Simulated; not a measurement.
Ga₃Co in space group P4_2/mnm (No. 136; Ga on 4c, Ga on 8j, Co on 4g) at seven volumes, the unnamed program at the PBEsol level (PAW), shape and atoms relaxed at each. One row is withheld.

```csv
V (Å³/atom),P (GPa)
13.763,13.38
14.217,?
14.671,3.72
15.124,0.00
15.578,-3.14
16.032,-5.78
16.486,-7.99
```

Question: Fit the shown pressures and predict the withheld one.

Answer: Third-order Birch–Murnaghan: P = (3/2)B₀(x^(7/2) − x^(5/2))[1 + (3/4)(B′ − 4)(x − 1)] with x = (V₀/V)^(2/3). Least squares on the six rows gives V₀ = 15.124 Å³/atom, B₀ = 113.6 GPa, B′ = 4.71. At V = 14.217, x = 1.0421 and P = 8.13 GPa. The run itself gave 8.15 GPa.

The first step of the workflow began from a Materials Project structure, measured or hypothetical; the Crystallography Open Database files this formula in space group No. 136, but the cells were not matched. Whether it is the stable phase at ambient conditions was not checked. The PBEsol relaxation kept the symmetry of its start; whether a distortion lowers the energy is not shown. No spin polarisation was allowed.

Potentials: the later of the program's two PAW sets.
